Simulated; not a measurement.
**Question.** BPO4 in space group I-4 (No. 82; B on 2d, P on 2a, O on 8g) is relaxed with the unnamed program at the r²SCAN level (PAW). What lattice parameters of the conventional cell result?

**Answer.** a = 4.352 Å, c = 6.660 Å.

**Question.** Give the free coordinates with the occupied sites.

**Answer.** In one choice of origin and axes:

```csv
atom,site,symmetry,x,y,z
B,2d,-4..,0.5000,0.0000,0.2500
P,2a,-4..,0.0000,0.0000,0.0000
O,8g,1,0.2586,0.1387,0.1269
```

**Question.** Is it a metal or does it have a gap at this level?

**Answer.** A gap of 8.26 eV, indirect.

The workflow started from a Materials Project entry (that database holds measured and hypothetical structures alike); the Crystallography Open Database files this formula in space group No. 82, but the cells were not matched. Its standing as an ambient phase is unchecked. Symmetry was held in the r²SCAN relaxation; whether a distortion lowers the energy is not shown.

Potentials: the later of the program's two PAW sets.
